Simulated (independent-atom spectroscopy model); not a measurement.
## Angle-resolved photoemission from 1.6 nm NbN on Si

Simulated: angle-resolved photoelectron peak ratio of a uniform film on a substrate, with effective attenuation lengths from TPP-2M inelastic mean free paths (nominal band gaps) corrected for elastic scattering by the single-scattering albedo, Dirac-Hartree-Slater cross sections, magic-angle geometry in the dipole approximation. Angles are from the surface normal. Film NbN (8.28 g/cm³) on Si (2.33 g/cm³), photon energy 1486.7 eV, peaks Nb 3p3/2 (film) and Si 2s (substrate).

Attenuation lengths: 1.46 nm for the film peak in the film, 1.69 nm for the substrate peak in the film and 2.75 nm in the substrate.

The ratio is R = R∞·[1 − exp(−d/(L_f cos θ))]/exp(−d/(L_s cos θ)), with L_f and L_s the first two lengths and R∞ = 2.888 the ratio of the bulk signals, which holds the third.

```
emission angle (°)  film/substrate ratio
                 0                  4.96
                10                  5.08
                20                  5.45
                30                  6.19
                40                  7.57
                45                  8.69
                50                  10.3
                55                  12.8
```
